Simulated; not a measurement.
Input file for the program:

Input:
```yaml
crystal:
  lattice:
    - [2.0737318598, 1.1972696475, 6.8337090066]
    - [-2.0737318598, 1.1972696475, 6.8337090066]
    - [0.0, -2.394539295, 6.8337090066]
  atoms:
    - { symbol: Zn, position: [0.498882042, 0.498882042, 0.498882042] }
    - { symbol: Hg, position: [0.0028516567, 0.0028516567, 0.0028516567] }
    - { symbol: Se, position: [0.1308082689, 0.1308082689, 0.1308082689] }
    - { symbol: Se, position: [0.6174720324, 0.6174720324, 0.6174720324] }
kpoints:
  mp_grid: { grid: [12, 12, 12] }
  band_path:
    path:
      - [[0.0, 0.0, 0.0], [0.5, 0.5, 0.5], [0.8128698424, 0.1871301576, 0.5]]  # Γ-T-H_2
      - [[0.5, -0.1871301576, 0.1871301576], [0.5, 0.0, 0.0], [0.0, 0.0, 0.0], [0.3435650788, -0.3435650788, 0.0]]  # H_0-L-Γ-S_0
      - [[0.6564349212, 0.0, 0.3435650788], [0.5, 0.0, 0.5], [0.0, 0.0, 0.0]]  # S_2-F-Γ
    npoints: 16
basis: { xc_grid: 2 }
hamiltonian:
  xc: pbesol
  pseudopotentials: { kind: paw }
scf:
  n_extra_bands: 8
  convergence: { dr2_threshold: 0.0000000001 }
  occupations: { method: gaussian, width: 0.05 }
checkpoint: { write: metal.run }
output:
  forces: true
  stress: true
  eigenvalues: true
  cutoff_correction: 700 eV
  dos:
    e_range: [-15.0, 12.0]
    de: 0.05
    nscf_kmesh: { grid: [18, 18, 18] }
    projected: { site_lists: { cell: [Hg, Se, Zn] } }
```

Output (shortened):

```
basis.fft_grid_basis auto: the FFT boxes are laid along the combinations [[1, 0, -1], [0, 1, -1], [0, 0, 1]] of the cell's own vectors, 4.147, 4.147 and 7.241 …
Pseudopotential: Zn, paw, valence charge 12
Pseudopotential: Hg, paw, valence charge 20
Pseudopotential: Se, paw, valence charge 16
Functional definition: PBEsol
Crystal: 4 atoms, lattice volume = 101.801 Å³
Basis set: ecut = 420 eV, 1943 PW (Γ), FFT grids on a1−a3, a2−a3, a3, exchange–correlation on 60×60×100 points (8 copies of the dense FFT grid, shifted against one another)
Bands: 40, of which v1, the nominal top of the filled ones, is band 32 counted from 1 (31 counted from 0)
Symmetry: 6 space group operations
Space group: R3m (ITA 160), of the structure as read, at distance tolerance 4.7e-5 Å
k-points: 189 of 1728 (time reversal used)
SCF iter   1: F=—  HF=-27798.967620 eV  |F-HF|=—  |Δ(HF+E_count)|=         —  Δρ=3.46e-3  dr2=1.64e-2  ethr=1.77e-3  ⟨swp⟩=6.3  Hψ=28979  notcnv=0  defer=60
preconditioner: auto → Resta (q_TF=auto, 2.525 Å⁻¹)
SCF iter   2: F=—  HF=-27798.964266 eV  |F-HF|=—  |Δ(HF+E_count)|=   3.35e-3  Δρ=1.51e-3  dr2=3.86e-3  ethr=2.56e-5  ⟨swp⟩=2.1  Hψ=13187  notcnv=0  defer=370
SCF iter   3: F=—  HF=-27798.963809 eV  |F-HF|=—  |Δ(HF+E_count)|=   4.57e-4  Δρ=9.27e-4  dr2=8.53e-4  ethr=6.03e-6  ⟨swp⟩=2.0  Hψ=10141  notcnv=0  defer=370
SCF iter   4: F=—  HF=-27798.963740 eV  |F-HF|=—  |Δ(HF+E_count)|=   6.90e-5  Δρ=3.70e-4  dr2=1.40e-4  ethr=1.33e-6  ⟨swp⟩=2.0  Hψ=10139  notcnv=0  defer=370
SCF iter   5: F=—  HF=-27798.963806 eV  |F-HF|=—  |Δ(HF+E_count)|=   6.64e-5  Δρ=1.53e-4  dr2=3.41e-5  ethr=2.19e-7  ⟨swp⟩=2.0  Hψ=10432  notcnv=0  defer=370
SCF iter   6: F=—  HF=-27798.963841 eV  |F-HF|=—  |Δ(HF+E_count)|=   3.50e-5  Δρ=4.31e-5  dr2=1.76e-6  ethr=5.32e-8  ⟨swp⟩=2.0  Hψ=10451  notcnv=0  defer=370
SCF iter   7: F=—  HF=-27798.963845 eV  |F-HF|=—  |Δ(HF+E_count)|=   3.92e-6  Δρ=1.32e-5  dr2=1.85e-7  ethr=2.76e-9  ⟨swp⟩=2.0  Hψ=11465  notcnv=0  defer=370
SCF iter   8: F=—  HF=-27798.963845 eV  |F-HF|=—  |Δ(HF+E_count)|=   2.57e-7  Δρ=3.80e-6  dr2=1.98e-8  ethr=2.88e-10  ⟨swp⟩=2.0  Hψ=12401  notcnv=0  defer=370
SCF iter  12: F=-27798.963845 eV  HF=-27798.963845 eV  |F-HF|=1.09e-11  |Δ(HF+E_count)|=  4.37e-11  Δρ=1.03e-7  dr2=1.93e-11  ethr=1.00e-12  ⟨swp⟩=4.2  Hψ=25811  notcnv=0
SCF 1 converged in 12 iterations: F = -27798.963845 eV  dr2 = 1.93e-11
NSCF: frozen V_eff on 115 k-points
NSCF: frozen V_eff on 580 k-points
SCF converged after 12 iterations
Free energy (F): -27798.963845 eV
Harris-Foulkes:  -27798.963845 eV  (|F-HF|=1.09e-11)
Internal energy: -27798.963778 eV  (E = F + TS)
E sigma→0 (E₀):  -27798.963811 eV
Entropy (-TS):   -0.000068 eV (-0.017 meV/atom)
Estimated correction to a cutoff of 700 eV: -0.005796 eV
Fermi energy:    7.975814 eV
--- Per-component energies (eV) ---
  E_band       = -1262.983130
  E_kinetic    = 971.497200
  E_local      = -10202.891685  (includes V_loc(G=0)·N_el)
  E_nonlocal   = -492.609500
  E_hartree    = 4687.359675
  E_xc         = -560.331265
  E_vxc        = -509.184241  (∫ρ·V_xc dr)
  E_paw        = -15327.767065  (= ΣΔE_a)
  E_vpaw       = -404.513799  (= ΣTr[D̂ρ^β])
  E_aug_tail   = -0.000632  (compensation charges beyond the density's cutoff)
  E_ewald      = -6877.363413
  E_core_change = 3.142907  (= ΣΔE_core)
  E_smearing   = -0.000068  (= −TS)
  E_closure    = 0.000000  (closes the sum)
  Σ components = -27798.963845   (vs F -27798.963845, Δ=0.00e0)
  [band-id]    e_kinetic+e_local+e_nonlocal+2·e_hartree+e_vxc+e_vpaw+e_augmentation_tail = -1262.983307   (vs E_band -1262.983130, Δ=-1.78e-4)
--- Forces (eV/Å), atoms counted from 1 ---
  atom   1  Zn     0.00000000     0.00000000     0.00104062
  atom   2  Hg     0.00000000     0.00000000    -0.00036528
  atom   3  Se     0.00000000     0.00000000    -0.00160186
  atom   4  Se     0.00000000     0.00000000     0.00092644
  max |Σ_I F_I| component: 6.88e-8 eV/Å
--- Stress (GPa, compression-positive) ---
        0.000658       0.000000       0.000000
        0.000000       0.000658       0.000000
        0.000000       0.000000      -0.004317
  P = ⅓ Tr σ = -0.0010 GPa (-0.010 kbar)
--- Band table (eV; the first three rows and the last of 189) ---
  k-point 0: bands = ["-106.4768", "-54.9025", "-54.8838", "-54.8838", "-39.5868", "-39.5784", "-39.5784", "-39.5628", "-39.5628", "-39.3529", "-39.3502", "-39.3502", "-39.3455", "-39.3455", "-5.5953", "-4.9214", "0.8811", "0.9305", "0.9305", "1.0578", …
  k-point 1: bands = ["-106.4768", "-54.9025", "-54.8838", "-54.8838", "-39.5868", "-39.5784", "-39.5784", "-39.5628", "-39.5628", "-39.3529", "-39.3502", "-39.3502", "-39.3455", "-39.3455", "-5.5609", "-4.9062", "0.8898", "0.9336", "0.9420", "1.0611", …
  k-point 2: bands = ["-106.4768", "-54.9025", "-54.8840", "-54.8838", "-39.5868", "-39.5784", "-39.5784", "-39.5628", "-39.5628", "-39.3529", "-39.3503", "-39.3502", "-39.3455", "-39.3454", "-5.4627", "-4.8661", "0.9036", "0.9574", "0.9730", "1.0701", …
  k-point 188: bands = ["-106.4768", "-54.9025", "-54.8838", "-54.8838", "-39.5869", "-39.5784", "-39.5784", "-39.5628", "-39.5628", "-39.3529", "-39.3502", "-39.3502", "-39.3455", "-39.3455", "-5.3743", "-5.1804", "0.9178", "0.9916", "0.9916", "1.0181", …
```

Cost: very roughly 6 core-minutes on shared cores.

The workflow started from a Materials Project entry (that database holds measured and hypothetical structures alike); the Crystallography Open Database copy checked does not list it. Its standing as an ambient phase is unchecked. The PBEsol relaxation kept the symmetry of its start; its stability against distortions is not shown here. Scalar-relativistic: spin–orbit coupling is off unless named, which matters more the heavier the elements.

Potentials: the later of the program's two PAW sets.

The program is a plane-wave DFT code.
